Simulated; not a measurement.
# Ra2HN (space group R-3m, from a cell of Ba2HN)

Computed with an electronic-structure code (plane waves, PAW, 600 eV cutoff): PBE, scalar-relativistic, no spin polarisation, 7×4×7 k-mesh, Gaussian smearing of 0.05 eV; PAW files: the program's generated set soft_2.

```yaml
crystal:
  lattice:
    - [2.07350, 1.19714, 7.14113]
    - [-4.14700, 2.39427, 14.28226]
    - [0.00000, -2.39427, 7.14113]
  atoms:
    - { symbol: Ra, position: [0.23976, 0.11988, 0.23976] }
    - { symbol: Ra, position: [0.76024, 0.38012, 0.76024] }
    - { symbol: H, position: [0.00000, 0.00000, 0.00000] }
    - { symbol: N, position: [0.50000, 0.25000, 0.50000] }
    - { symbol: Ra, position: [0.23976, 0.61988, 0.23976] }
    - { symbol: Ra, position: [0.76024, 0.88012, 0.76024] }
    - { symbol: H, position: [0.00000, 0.50000, 0.00000] }
    - { symbol: N, position: [0.50000, 0.75000, 0.50000] }
```

The structure was built from a prototype; whether the compound forms in it isn't claimed.

The cell above (space group R-3m at a tolerance of 0.05 Å) comes from a relaxation within its symmetry on a finer mesh. All atoms were then moved at random (spread 0.15 Å) and the cell was relaxed without symmetry at fixed volume.

Question: Does the structure survive?

Answer: Nothing lower is found: the energy ends 0.1 meV/atom over the undisturbed cell, though at a tolerance of 0.05 Å the end reads as Cm, so the landscape is flat or the relaxation stopped short. The test covers only distortions that fit this cell.

(step (a selection, trial steps included), E − E(end) (meV/atom)): (1, 97.4), (2, 23.7), (3, 3.0), (4, 0.0), (5, 0.0)

For elements this heavy, spin–orbit coupling would shift levels and gaps; it isn't included here.

Wall-clock times with 8 atoms in the input, where recorded: PBE single point, 16 s; PBE fixed-volume relaxation, 3.6 min. They ran on 2 threads (processor not recorded). This isn't a like-for-like benchmark. The program was a development build.
